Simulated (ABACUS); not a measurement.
A self-consistent single point of AlN (P6_3mc, 4 atoms in the cell; from Materials Project mp-661, changed as shown).

```
AlN
1.0
    3.08631     0.00000     0.00000
   -1.54315     2.67282     0.00000
    0.00000     0.00000     4.94916
Al N
2 2
Direct
  0.66667   0.33333   0.49929
  0.33333   0.66667   0.99929
  0.66667   0.33333   0.88071
  0.33333   0.66667   0.38071
```

All values come from this method and carry its errors: PBE, PseudoDojo 0.5 standard norm-conserving PBE (tails mended) pseudopotentials (plane waves; ABACUS 3.10.1).

ABACUS settings:

```
key                                                                   value
---------------  ----------------------------------------------------------
KPT                                                     Gamma 10 10 6 0 0 0
basis_type                                                               pw
dft_functional                                                          PBE
ecutwfc                                                               84 Ry
smearing_method                                                       fixed
potentials       PseudoDojo 0.5 standard norm-conserving PBE (tails mended)
symmetry                                                                  1
symmetry_prec                                                         1e-05
ks_solver                                                      dav_subspace
scf_nmax                                                                100
scf_thr                                                          1.0e-09 Ry
mixing_type                                                         broyden
mixing_beta                                                             0.7
```

Results:

- Number of valence electrons: 16
- Number of bands: 18
- Number of k-points after the program's reduction: 56
- Number of plane waves (most at a k-point): 3632
- Number of SCF iterations: 8
- FFT grid: 36 × 36 × 60
- Free energy E − TS: -696.2630 eV
- Top of the valence band (on the code's own zero): 7.37 eV
- Gap on the k-point mesh: 4.41 eV
- Pressure: 8.47 GPa
- Largest force (vector length): 0.018 eV/Å

Forces (eV/Å):
| atom | Fx | Fy | Fz |
|---|---|---|---|
| Al1 | 0.000 | 0.000 | -0.018 |
| Al2 | 0.000 | 0.000 | -0.018 |
| N3 | 0.000 | 0.000 | 0.018 |
| N4 | 0.000 | 0.000 | 0.018 |

Stress (GPa, positive for compression):
```
8.68  0.00  0.00
0.00  8.68  0.00
0.00  0.00  8.04
```

The gap is read on the k-point mesh of the run and can differ from the gap over the whole zone at this level.

For comparison: a first run was changed to give this one (volume scaled by 0.96), and from it to this one the free energy rises by 10.8 meV/atom, the pressure goes from -0.09 to 8.47 GPa, the largest force goes from 0.003 to 0.018 eV/Å and the gap on the mesh goes from 4.055 to 4.414 eV.

The structure comes from a collection of computed structures, made at another level of theory; the collection holds predicted forms beside known ones.

Cost on one core: about 70 core-seconds (a rough figure).

“Tails mended”: in these copies of the files the far tail of each local potential was reset to the Coulomb form.
